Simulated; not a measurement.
The calculation used DFT PBE, scalar-relativistic, plane waves, PAW. Settings of the last relaxation (4-atom cell): 420 eV, 16×16×16 k points, Gaussian smearing of 0.10 eV, collinear spin.

Formation energies are uncorrected and count from the elements' standard states at the same level.

Q: Give a relaxed trial structure of a cubic metal that holds Rh and 1 more element, with a formation energy near −0.08 eV/atom and a density near 6.85 g/cm³, in a cell of 4 atoms.

A: LiRh, space group Fd-3m (No. 227). Li is surrounded by 4 Rh at 2.59 Å, 4 Li at 2.59 Å and 6 Rh at 2.99 Å; Rh has 4 Li at 2.59 Å, 4 Rh at 2.59 Å and 6 Li at 2.99 Å.

```cif
data_structure
_symmetry_space_group_name_H-M 'Fd-3m:1'
_symmetry_Int_Tables_number 227
_cell_length_a 5.9738
_cell_length_b 5.9738
_cell_length_c 5.9738
_cell_angle_alpha 90.000
_cell_angle_beta 90.000
_cell_angle_gamma 90.000
_cell_volume 213.18
loop_
_atom_site_label
_atom_site_type_symbol
_atom_site_symmetry_multiplicity
_atom_site_Wyckoff_symbol
_atom_site_fract_x
_atom_site_fract_y
_atom_site_fract_z
_atom_site_occupancy
Li1 Li 8 a 0.25000 0.25000 0.25000 1
Rh1 Rh 8 b 0.25000 0.75000 0.25000 1
```

* Volume per atom: 13.32 Å³
* Density: 6.85 g/cm³
* Energy over the elements: −0.08 eV/atom
* Gap on the 16×16×16 mesh of the 4-atom cell: 0 eV (a metal)
* Net moment per atom: 0.00 μB
* Moment by site: all under 0.1 μB

The structure comes from a generated guess, relaxed at this level; another structure or a mixture of phases may lie lower. Other answers may fit too; this one was computed.

Symmetry constrained the relaxation, so the result can be a saddle point. Site moments count only spheres around the atoms; the net moment includes the space between them.

Wall-clock times with 4 atoms in the input, where recorded: PBE single point (2 runs), 1.6 to 8.9 s each; PBE cell relaxation (2 runs), 9 s to 3.1 min each. They ran on one thread of Arm Neoverse V2. Launch command: `dft run input.yaml --threads 1 --pin off --max-ram 2048MiB --backend cpu --events-out ev --progress --plain --runs-dir out`. This isn't a like-for-like benchmark. The hosts were shared, so the times are rough. The program was a development build.
